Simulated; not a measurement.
# SnO: computed property card

SnO:
Space group Pm-3m (No. 221); a = 3.102 Å, b = 3.102 Å, c = 3.102 Å, α = 90.00°, β = 90.00°, γ = 90.00°

```json
[
 {"atom": "Sn", "site": "1a", "symmetry": "m-3m", "x": "0.0000", "y": "0.0000", "z": "0.0000"},
 {"atom": "O", "site": "1b", "symmetry": "m-3m", "x": "0.5000", "y": "0.5000", "z": "0.5000"}
]
```

Space group Pm-3m (No. 221), CsCl type; conventional cell a = 3.1018 Å, b = 3.1018 Å, c = 3.1018 Å, α = 90.00°, β = 90.00°, γ = 90.00°.

Method: the unnamed program at the r²SCAN level (PAW). The cell and atoms are relaxed at this level. Other levels are named where they apply.

**Cell and energy**

```
Property                                                      Result
-----------------------------------------------------  -------------
Volume per atom                                             14.92 Å³
Density                                                   7.50 g/cm³
Formation energy from the elements (no fitted shifts)  -391 meV/atom
```

**Electronic structure**

```
Item                                                                                                        Value
------------------------------------  ---------------------------------------------------------------------------
Electronic character                  no gap, with almost no states at the Fermi level (zero-gap or semimetallic)
Density of states at the Fermi level                                 0.01 states/eV per atom (mean over ±0.08 eV)
```

**Mechanics**

```
Item                                                                   Result
-------------------------------------  --------------------------------------
Bulk modulus (Birch–Murnaghan fit)                                    111 GPa
Pressure derivative B′                                                    4.6
Elastic constants (relaxed ions, GPa)      C11 = 193, C12 = 68.2, C44 = -18.9
Mechanical stability                   unstable (C has a negative eigenvalue)
```

A made-up cell: these elements were put on the sites of a structure type; neither database checked (COD, Materials Project) lists it. It is not the phase usual at ambient conditions (space group No. 129). The r²SCAN relaxation kept the symmetry of its start. As this level gives no gap, shear constants depend on the k-mesh and smearing (Fermi–Dirac, 0.1 eV here). The references are the lowest solids computed at this level, not always the standard phases (solids in place of the gases). Scalar-relativistic: spin–orbit coupling is off unless named, which matters more the heavier the elements.

Potentials: the later of the program's two PAW sets.
